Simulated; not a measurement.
YOF in space group R-3m (No. 166; Y on 6c, O on 6c, F on 6c) under volume change, the unnamed program at the PBEsol level (PAW), shape and atoms relaxed at each volume.

| V (Å³/atom) | E − E(relaxed) (meV/atom) | P (GPa) | gap on the k-mesh (eV) |
|---|---|---|---|
| 11.736 | 56.0 | 16.89 | 5.10 |
| 12.123 | 23.4 | 10.29 | 5.05 |
| 12.510 | 5.5 | 4.71 | 5.00 |
| 12.897 | 0.0 | 0.00 | 4.96 |
| 13.284 | 4.9 | -3.93 | 4.91 |
| 13.671 | 18.3 | -7.09 | 4.87 |
| 14.058 | 38.4 | -9.32 | 4.85 |

**Question.** What does a third-order Birch–Murnaghan fit give for V₀, B₀ and B′?

**Answer.** V₀ = 12.90 Å³/atom, B₀ = 139 GPa, B′ = 5.5.

**Question.** How does the gap respond to pressure near equilibrium?

**Answer.** dE_g/d ln V ≈ -1.4 eV, so dE_g/dP = −(dE_g/d ln V)/B₀ ≈ 10 meV/GPa (for the gap sampled on this mesh).

The first step of the workflow began from a Materials Project structure, measured or hypothetical; the Crystallography Open Database files this formula in space group No. 166, but the cells were not matched. Its standing as an ambient phase is unchecked. The PBEsol relaxation kept the symmetry of its start; its stability against distortions is not shown here. No spin polarisation was allowed. Spin–orbit coupling is left out wherever it is not named.

Potentials: the later of the program's two PAW sets.
